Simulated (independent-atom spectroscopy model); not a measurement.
Simulated: specular X-ray reflectivity by Parratt recursion with Névot-Croce roughness and Henke factors; no beam divergence or background; θ is the grazing angle of incidence, not 2θ. Photon energy 10000 eV (λ = 1.2398 Å).

Question: A film of CaF₂ lies on Si (density 2.33 g/cm³, roughness 0.3 nm). What thickness, density and surface roughness give this curve?

```tsv
θ (°)	log₁₀ R
0.07	-0.01
0.09	-0.01
0.11	-0.01
0.13	-0.02
0.15	-0.02
0.17	-0.03
0.19	-0.07
0.21	-0.47
0.23	-0.78
0.25	-1.26
0.27	-1.41
0.29	-1.42
0.31	-1.91
0.33	-1.88
0.35	-1.84
0.37	-2.21
0.39	-2.35
0.41	-2.19
0.43	-2.36
0.45	-2.72
0.47	-2.58
0.49	-2.53
0.51	-2.80
0.53	-3.01
0.55	-2.81
0.57	-2.84
0.59	-3.15
0.61	-3.23
0.63	-3.04
0.65	-3.12
0.67	-3.44
0.69	-3.41
0.71	-3.25
0.73	-3.37
0.75	-3.67
0.77	-3.59
0.79	-3.44
0.81	-3.59
0.83	-3.88
0.85	-3.75
0.87	-3.62
0.89	-3.79
0.91	-4.05
0.93	-3.90
0.95	-3.79
0.97	-3.97
0.99	-4.22
1.01	-4.05
1.03	-3.95
1.05	-4.13
```

Answer: The curve was made with thickness 44 nm, density 3.02 g/cm³ and roughness 0.24 nm. In a fit the fringe spacing fixes the thickness, the fringe contrast, and the critical angle where the film's is the higher one, the density, and the decay at high angle the roughness. Three successive clear minima on this grid, from 0.83° to 0.99°, give λ/(2Δsin θ) ≈ 44 nm without a refraction correction.
